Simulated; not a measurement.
The relaxed structure here is a generated cell of Ta2Si: the first start was made by placing the elements on the sites of a structure type, and the end was not matched to a known phase here, so it may be hypothetical.

A relaxed structure of Ta2Si. Method: r2SCAN (plane waves to 500 eV, PAW, scalar-relativistic).

```
CELL_PARAMETERS angstrom
      4.90472     0.00000     0.00000
     -2.45236     4.24762     0.00000
      0.00000     0.00000     7.12748
ATOMIC_POSITIONS crystal
  Si 0.50000 0.00000 0.50000
  Si 0.00000 0.50000 0.83333
  Si 0.50000 0.50000 0.16667
  Ta 0.16593 0.33186 0.50000
  Ta 0.66814 0.83407 0.83333
  Ta 0.16593 0.83407 0.16667
  Ta 0.83407 0.66814 0.50000
  Ta 0.33186 0.16593 0.83333
  Ta 0.83407 0.16593 0.16667
```

Problem. Find the space group and the Wyckoff positions (tolerance 0.01 Å).

Solution. Space group P6₄22 (No. 181); a = b = 4.905 Å, c = 7.127 Å, α = β = 90.00°, γ = 120.00°

| atom | site | symmetry | x | y | z |
|---|---|---|---|---|---|
| Si | 3d | 222 | 0.5000 | 0.0000 | 0.5000 |
| Ta | 6j | ..2 | 0.1659 | 0.3319 | 0.5000 |

Problem. Give the shortest distances between elements (the closest pairs, up to four, under 3.6 Å).

Solution. Ta–Ta 2.76 Å; Si–Ta 2.77 Å; Si–Si 3.41 Å.

| Property | Result |
|---|---|
| Volume per atom | 16.50 Å³ |
| Band gap | no gap (metallic) |
| Density of states at the Fermi level | about 0.49 states/eV/atom (0.05 eV Fermi–Dirac broadening, 11×11×7 k-mesh) |

No spin polarisation in the result.

The run could not lose the symmetry of its start, so the end can be a saddle point.
